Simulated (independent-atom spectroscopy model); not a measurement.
# Ba₇Cl₂F₁₂: neutron scattering length density

Material: Ba₇Cl₂F₁₂, density 5.061 g/cm³ (from a DFT-relaxed cell). Calculated from tabulated bound coherent scattering lengths (real part) and cross sections, with absorption scaled as 1/v; nuclear scattering only.

Wavelength 2.36 Å.

- Scattering length density: 2.96 × 10⁻⁶ Å⁻²
- Critical q: 0.0122 Å⁻¹
- Absorption coefficient: 0.237 cm⁻¹
- Incoherent coefficient: 0.0282 cm⁻¹
- N × coherent cross section (no crystal structure): 0.227 cm⁻¹
- 1/e length, absorption and incoherent: 37.6 mm
- X-ray scattering length density at Cu Kα (rₑNΣf₁, Henke): 36.0 × 10⁻⁶ Å⁻²
